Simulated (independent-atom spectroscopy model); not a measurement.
Microprobe k-ratios of BaZn

Material: BaZn, density 4.962 g/cm³ (from a DFT-relaxed cell). Simulated microprobe data: single-scattering Monte Carlo (8000 tracks, Dirac elastic cross sections, Joy-Luo stopping), k-ratios against notional pure-element standards, absorption on the way out, no fluorescence or Coster-Kronig feeding. H to Be give no line.

Beam 20 keV at normal incidence, take-off angle 40°.

| line | mass share (%) | k-ratio | k / mass fraction | escaping fraction | mean depth (nm) |
| --- | --- | --- | --- | --- | --- |
| Ba Lα | 67.8 | 0.642 | 0.95 | 0.89 | 510 |
| Zn Kα | 32.2 | 0.342 | 1.06 | 0.94 | 420 |

Run: 0.59 s of CPU time on 1 thread of Intel(R) Xeon(R) Processor @ 2.60GHz (shared host), peak memory 0.87 GiB. The time includes the standards where they had not yet been cached.
